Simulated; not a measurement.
An unnamed-code run. Input:

Unnamed-code input:
```yaml
crystal:
  lattice:
    - [1.6436435122, 0.9489580242, 5.3758623988]
    - [-1.6436435122, 0.9489580242, 5.3758623988]
    - [0.0, -1.8979160485, 5.3758623988]
  atoms:
    - { symbol: Zr, position: [0.7490449354, 0.7490449354, 0.7490449354] }
    - { symbol: Zr, position: [0.2509550646, 0.2509550646, 0.2509550646] }
    - { symbol: C, position: [0.0, 0.0, 0.0] }
    - { symbol: N, position: [0.5, 0.5, 0.5] }
kpoints:
  mp_grid: { grid: [15, 15, 15] }
hamiltonian:
  xc: r2scan
  pseudopotentials: { kind: paw }
scf:
  occupations: { method: gaussian, width: 0.05 }
relax:
  f_tol: 0.01
  max_steps: 60
  cell: { stress_tol: 0.015 }
output: { eigenvalues: true }
```

Output (shortened):

```
Relaxation: its limit of steps is 60 (relax.max_steps)
basis.fft_grid_basis auto: the FFT boxes are laid along the combinations [[1, 0, -1], [0, 1, -1], [0, 0, 1]] of the cell's own vectors, 3.287, 3.287 and 5.701 …
Pseudopotentials: kind: paw
Pseudopotential: Zr, paw, valence charge 12
Pseudopotential: C, paw, valence charge 4
Pseudopotential: N, paw, valence charge 5
Functional definition: r2SCAN
Crystal: 4 atoms, lattice volume = 50.310 Å³
Basis set: ecut = 500 eV, 1237 PW (Γ), FFT grids on a1−a3, a2−a3, a3, exchange–correlation on 96×96×180 points (64 copies of the dense FFT grid, shifted against one another)
Bands: 21, of which v1, the nominal top of the filled ones, is band 17 counted from 1 (16 counted from 0)
Symmetry: 12 space group operations
Space group: R-3m (ITA 166), of the structure as read, at distance tolerance 3.7e-5 Å
k-points: 344 of 3375
PAW frozen core: Zr, regenerated for the run's functional
PAW frozen core: C, regenerated for the run's functional
PAW frozen core: N, regenerated for the run's functional
Initial wavefunctions: pseudopotential atomic-orbital guess
Eigensolver: davidson
Functional: x = r2scan, c = r2scan; τ floored in thin density (d = 2e-4 eV/Å³)
all-band conjugate gradients solve this SCF's bands
SCF 1 converged in 9 iterations: F = -9032.654597 eV  dr2 = 8.59e-9
relax step   1: F+E_penalty+E_count = -9032.65459666 eV  Δ(F+E_penalty+E_count) = +0.000e0 eV  max|allowed force component| = 1.052e-2 eV/Å  Δτ_max = 0.0000 Å  P = -0.015 GPa  Ω = 50.310 Å³  (9 SCF iters, dr2 threshold 1.00e-7 eV, accepted)
density extrapolation: transplant  |δρ|_rms = 4.377e-2 e/Å³  SAD shift = 1.450e-3 e/Å³
Crystal: 4 atoms, lattice volume = 50.303 Å³
Initial density: handed on by an earlier stage of this run
Initial wavefunctions: those handed on with the density
SCF 2 converged in 6 iterations: F = -9032.654575 eV  dr2 = 4.05e-9
relax step   2: F+E_penalty+E_count = -9032.65457483 eV  Δ(F+E_penalty+E_count) = +2.183e-5 eV  max|allowed force component| = 8.925e-3 eV/Å  Δτ_max = 0.0008 Å  P = +0.003 GPa  Ω = 50.303 Å³  energy of the carried Pulay correction = +3.793e-6 eV  (6 SCF …
density extrapolation: transplant  |δρ|_rms = 4.376e-2 e/Å³  SAD shift = 7.866e-4 e/Å³
Crystal: 4 atoms, lattice volume = 50.305 Å³
SCF 3 converged in 8 iterations: F = -9032.654607 eV  dr2 = 1.04e-12
relax step   3: F+E_penalty+E_count = -9032.65460745 eV  Δ(F+E_penalty+E_count) = -1.078e-5 eV  max|allowed force component| = 2.546e-3 eV/Å  Δτ_max = 0.0005 Å  P =  0.000 GPa  Ω = 50.305 Å³  energy of the carried Pulay correction = +2.660e-6 eV  (8 SCF iters, accepted)
Crystal: 4 atoms, lattice volume = 50.305 Å³
Initial wavefunctions: pseudopotential atomic-orbital guess (no wavefunctions were taken with the density)
SCF 4 converged in 4 iterations: F = -9032.654604 eV  dr2 = 7.95e-13
relax step   4: F+E_penalty+E_count = -9032.65460377 eV  Δ(F+E_penalty+E_count) = +3.677e-6 eV  max|allowed force component| = 2.546e-3 eV/Å  Δτ_max = 0.0000 Å  P =  0.000 GPa  Ω = 50.305 Å³  stress off target by 1.03e-2 GPa  SCF on the basis re-selected at …
SCF converged after 4 iterations
Stability not checked: this state was not tested for a lower state beside it, because too few of the mixer's solves of this state at the end of the SCF gave a …
Free energy (F): -9032.654604 eV
Harris-Foulkes:  -9032.654604 eV  (|F-HF|=1.82e-12)
Internal energy: -9032.653687 eV  (E = F + TS)
E sigma→0 (E₀):  -9032.654146 eV
Entropy (-TS):   -0.000916 eV (-0.229 meV/atom)
Fermi energy:    16.486725 eV
--- Per-component energies (eV) ---
  E_band       = -102.833036
  E_kinetic    = 889.470430
  E_local      = -1225.056566  (includes V_loc(G=0)·N_el)
  E_nonlocal   = 225.291575
  E_hartree    = 368.415882
  E_xc         = -422.828173
  E_vxc        = -577.401513  (∫ρ·V_xc dr)
  E_paw        = -6169.296703  (= ΣΔE_a)
  E_vpaw       = -184.832328  (= ΣTr[D̂ρ^β])
  E_aug_tail   = 0.000045  (compensation charges beyond the density's cutoff)
  E_vtau       = 32.863553  (kinetic-family band-sum trace: ∫τ·v_τ [+ j·A + Jᵃ·Aᵃ] dr)
  E_ewald      = -2698.266357
  E_core_change = -0.383822  (= ΣΔE_core)
  E_smearing   = -0.000916  (= −TS)
  E_closure    =  0.000000  (closes the sum)
  Σ components = -9032.654604   (vs F -9032.654604, Δ=0.00e0)
--- Forces (eV/Å), atoms counted from 1 ---
  atom   1  Zr     0.00000000     0.00000000    -0.00254578
  atom   2  Zr     0.00000000     0.00000000     0.00254578
  atom   3  C      0.00000000     0.00000000     0.00000000
  atom   4  N      0.00000000     0.00000000     0.00000000
  max |Σ_I F_I| component: 1.16e-18 eV/Å
--- Stress (GPa, compression-positive) ---
        0.004557       0.000000       0.000000
        0.000000       0.004557       0.000000
        0.000000       0.000000      -0.010250
  P = ⅓ Tr σ = -0.0004 GPa (-0.004 kbar)
  The stress holds the Pulay correction. Without it, at fixed plane waves, as pw.x and ABINIT print it: P = -0.0936 GPa
  The stress includes an estimate of the error left by incomplete SCF convergence (largest component 0.0000 GPa).
--- Band table (eV; the first three rows and the last of 344) ---
  k-point 0: bands = ["-34.4401", "-34.3184", "-12.4060", "-11.4802", "-11.4802", "-11.4020", "-11.3983", "-11.3983", "0.4023", "5.4265", "9.5270", "11.5607", "11.5607", "15.1598", "15.3879", "15.3879", "16.7149", "16.7269", "16.7269", "18.5466", "18.5466"]
  k-point 1: bands = ["-34.4353", "-34.3163", "-12.3881", "-11.5111", "-11.4865", "-11.4363", "-11.4066", "-11.4061", "0.4461", "5.3917", "9.6415", "11.6003", "11.6300", "14.7304", "14.9883", "15.1470", "16.6689", "17.0186", "17.0219", "18.6885", "19.0674"]
  k-point 2: bands = ["-34.4216", "-34.3104", "-12.3360", "-11.5978", "-11.5417", "-11.5040", "-11.4283", "-11.4207", "0.5591", "5.3260", "9.9445", "11.7072", "11.7773", "13.7303", "14.4601", "14.7179", "16.5404", "17.6038", "17.6199", "19.0935", "19.3518"]
  k-point 343: bands = ["-34.3812", "-34.3712", "-11.9459", "-11.9111", "-11.4870", "-11.4672", "-11.4413", "-11.4260", "0.6908", "4.9183", "11.5451", "11.7408", "12.1548", "12.5698", "13.6297", "13.6987", "17.2717", "17.8790", "17.9530", "18.6249", "18.6661"]…
  band table: 21 of 21 bands, residual norms ≤ 1.0e-3 eV
--- Relaxed structure (3 steps of the walk, 2 accepted, 1 SCFs on fresh bases) ---
  F+E_penalty+E_count = -9032.65460377 eV   max|allowed force component| = 2.546e-3 eV/Å   (the final SCF, on the basis selected at the relaxed cell)
to start a new deck from the relaxed geometry:
  cell:  # Å, volume = 50.3054 Å³
    - [1.643770804195667, 0.9490315162717532, 5.374541099495574]
    - [-1.643770804195667, 0.9490315162717532, 5.374541099495574]
    - [0.0, -1.8980630325934944, 5.3745410994867475]
  atoms:
    - { symbol: Zr, position: [0.7490745469993557, 0.7490745469993557, 0.7490745469993557] }
    - { symbol: Zr, position: [0.2509254530006444, 0.2509254530006444, 0.2509254530006444] }
    - { symbol: C, position: [0.0, 0.0, 0.0] }
    - { symbol: N, position: [0.5000000000000001, 0.5000000000000001, 0.5000000000000001] }
```

Cost: about 123 CPU-seconds (a rough figure) on shared cores.

The workflow started from a Materials Project entry (that database holds measured and hypothetical structures alike); the Crystallography Open Database copy checked does not list it. Whether it is the stable phase at ambient conditions was not checked. Symmetry was held in the r²SCAN relaxation; its stability against distortions is not shown here. No spin polarisation was allowed. Scalar-relativistic: spin–orbit coupling is off unless named, which matters more the heavier the elements.

Potentials: the later of the program's two PAW sets.

The unnamed code is a plane-wave DFT program.
